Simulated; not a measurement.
## Frozen-phonon scan for hypothetical SiGe (wurtzite)

Relaxed hypothetical SiGe (wurtzite):

```xyz
8
Lattice="7.8010 0.0000 0.0000 -1.9503 3.3779 0.0000 0.0000 0.0000 6.4437" Properties=species:S:1:pos:R:3 pbc="T T T"
Ge     1.9503     1.1260     6.4412
Ge     5.8508     1.1260     6.4412
Ge     0.0000     2.2520     3.2194
Ge     3.9005     2.2520     3.2194
Si     1.9503     1.1260     4.0310
Si     5.8508     1.1260     4.0310
Si     0.0000     2.2520     0.8092
Si     3.9005     2.2520     0.8092
```

The atoms are displaced by Q × the pattern below (from a DFPT mode at M = (0.5, 0.0, 0.0), largest move 1; Q in Å), at fixed cell. (q is in reciprocal vectors of the primitive cell; the cell shown is doubled to hold the pattern.)

```csv
atom,x,y,z
Ge1,0.049,0.028,-0.279
Ge2,-0.049,-0.028,0.279
Ge3,-0.049,-0.028,-0.279
Ge4,0.049,0.028,0.279
Si5,0.629,0.363,0.688
Si6,-0.629,-0.363,-0.688
Si7,-0.629,-0.363,0.688
Si8,0.629,0.363,-0.688
```

These are PBEsol (plane waves to 420 eV, PAW, scalar-relativistic) values and carry that method's errors. k mesh 5×10×5 (Γ-centred), Fermi-Dirac smearing 0.05 eV. The energy includes the smearing's −TS. Compression counts positive. As the smearing reaches across the gap at some points, energies and forces of such displacements shift with the k mesh and the smearing. SiGe was placed on the wurtzite prototype; in this space group it isn't among the measured cells at hand, so it is a hypothetical phase, unless it forms under other conditions. SiGe was relaxed with its symmetry unable to fall. The zero of ΔE is the undisplaced structure.

| Q (Å) | ΔE (eV/cell) | −dE/dQ from forces (eV/Å) | P (GPa) |
|---|---|---|---|
| -0.280 | 3.010 | 20.295 | 5.0 |
| -0.233 | 2.126 | 17.503 | 3.5 |
| -0.187 | 1.381 | 14.403 | 2.2 |
| -0.140 | 0.786 | 11.056 | 1.3 |
| -0.093 | 0.352 | 7.501 | 0.6 |
| -0.047 | 0.088 | 3.786 | 0.1 |
| 0.000 | 0.000 | 0.000 | 0.0 |
| 0.047 | 0.088 | -3.786 | 0.1 |
| 0.093 | 0.352 | -7.501 | 0.6 |
| 0.140 | 0.786 | -11.056 | 1.3 |
| 0.187 | 1.381 | -14.403 | 2.2 |
| 0.233 | 2.126 | -17.503 | 3.5 |
| 0.280 | 3.010 | -20.295 | 5.0 |

Derived quantities:

```
Quantity                                                                                                              Value
-----------------------------------------------------------  --------------------------------------------------------------
Energy at Q = 0.280 Å                                                                                         3010 meV/cell
Space group of the distorted cell                                                      Pmn2_1 (No. 31), lowered from P6_3mc
Symmetry of the curve                                                                         even: the same for both signs
Shape of the curve                                           a single well with its minimum at or next to zero displacement
Harmonic wavenumber from the curvature (finite differences)                                                        404 cm⁻¹
```

(A displaced cell: forces are minus the slopes of the energy, force constants its curvatures, and phonons follow from these.)
